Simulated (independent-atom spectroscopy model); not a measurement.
Simulated microprobe data: single-scattering Monte Carlo (8000 tracks, Dirac elastic cross sections, Joy-Luo stopping), k-ratios against notional pure-element standards, absorption on the way out, no fluorescence or Coster-Kronig feeding. H to Be give no line.

Q: At 10 keV and take-off angle 40° a compound of density 7.116 g/cm³ gives the k-ratios La Lα 0.732, Rh Lα 0.245. It holds only these elements. What is its simplest formula?

A: The composition follows by iterating the matrix correction: La₇Rh₃, with mass fractions La 75.9 %, Rh 24.1 %. The matrix corrections, mass fraction over k-ratio, are La 1.04, Rh 0.98; the escaping fractions of the generated X-rays are La 0.96, Rh 0.88.

Run: 0.49 s of CPU time on 1 thread of Intel(R) Xeon(R) Processor @ 2.60GHz (shared host), peak memory 0.87 GiB. The time includes the standards where they had not yet been cached.
